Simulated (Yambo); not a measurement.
Yambo run on InAlSb2 (space group P-4m2, No. 115). The wavefunctions are norm-conserving PBE (stringent potentials; Quantum ESPRESSO, 100 Ry, without SOC) ones on a 2×2×2 mesh (35 occupied bands); a = b = 4.481 Å, c = 6.315 Å, α = β = γ = 90.00°.

Yambo input:

```
rim_cut
gw0
dyson
el_el_corr
HF_and_locXC
cohsex
em1s
RandQpts= 1000000
RandGvec= 1 Ry
EXXRLvcs= 100 Ry
VXCRLvcs= 400 Ry
Chimod= "HARTREE"
% BndsRnXs
 13 | 366 |
%
NGsBlkXs= 12 Ry
% LongDrXs
 1.0 | 1.0 | 1.0 |
%
ExtendOut
% QPkrange
 1 | 1 | 35 | 36 |
%
```

k points by index: 1 = Γ.

Table of the .qp output:

```
#    K-point    Band    Eo [eV]    E [eV]    E-Eo [eV]    Vxc [eV]    Vnlxc [eV]    Sc|Eo [eV]    Re(Z)    Im(Z)
#
    1    35    0.000000    -2.475512    -2.475512    -12.53137    -14.26123    -0.745652    1.000000    0.000000
    1    36    0.564633    -0.958810    -1.523443    -12.55859    -8.278232    -5.803805    1.000000    0.000000
```
(The two width columns are left out.) Convergence of these settings isn't established.

Geometry relaxed with PBEsol.

The structure is a Materials Project entry; no match was found in the copy of COD used, and its stability was not checked.
